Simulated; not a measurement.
# LuTlS₂

```xyz
4
Lattice="1.9600 1.1316 7.5016 -1.9600 1.1316 7.5016 0.0000 -2.2632 7.5016" Properties=species:S:1:pos:R:3 pbc="T T T"
Lu    0.0000    0.0000    0.0000
Tl    0.0000    0.0000   11.2524
S     0.0000    0.0000   16.4540
S     0.0000    0.0000    6.0508
```

Atoms are numbered in the order listed.

Structure from Materials Project entry mp-1001604 (possibly hypothetical), not relaxed further.

Spin–orbit coupling is left out, though it moves levels of the heavy atoms by tenths of an eV or more.

All numbers are computed: DFT, r2SCAN, all-electron LAPW, scalar-relativistic; DFT, r2SCAN, PAW with the program's default frozen-core files, scalar-relativistic; DFT, r2SCAN, all-electron PAW with datasets made for the crystal, scalar-relativistic.

For LAPW: a Γ-centred 7×7×7 k mesh, Fermi–Dirac smearing of 0.02 eV, basis error target 0.5 meV/atom, no spin polarisation. PAW takes a cutoff of 500 eV at this cell (files made with PBE, cores remade for this functional). The crystal-made all-electron datasets (AE datasets) take a cutoff of 340 eV at this cell. The runs share mesh, smearing and spin set-up. Values come from LAPW unless marked.

Spin–orbit coupling is left out, which moves gradients at and beside heavy atoms by some per cent and at worst by a factor of two.

```yaml
Stress_xx_yy_zz_compression_positive: 0.36, 0.36, 0.45 GPa
Bader_charges_from_the_PAW_run: Lu1 +1.99, Tl2 +0.62, S3 -1.31 e
Field_gradients_Vzz_crystal-made_datasets: Lu1 4.09 (η = 0.00), Tl2 -8.36 (η = 0.00), S3 1.04 (η = 0.00) in 10²¹ V/m²
Pressure_at_this_cell: 0.39 GPa
Smallest_direct_gap_on_the_path: 2.89 eV
Löwdin_charges_with_0.10_e_of_the_cell_spilling_out_of_the_atomic_basis_so_their_sizes_and_signs_hang_on_that_basis: Lu1 0.69, Tl2 0.23, S3 -0.41 e
Volume_per_atom: 24.96 Å³
```

Problem. Largest force: what does the calculation give?

Solution. 0.088 eV/Å on S3.

Problem. Give the computed value. Band gap.

Solution. 1.42 eV, indirect from T (0.5, 0.5, 0.5) to F (0.5, 0, 0.5).

Run times: 3 timed runs behind this (inputs of 4 atoms) needed 37 to 63 s of wall time each, on one thread (processor not recorded). Launch command: `dft run input.yaml --threads 1 --pin off --max-ram 4096MiB --backend cpu --events-out ev --progress --plain --runs-dir out`. The program was a development build.
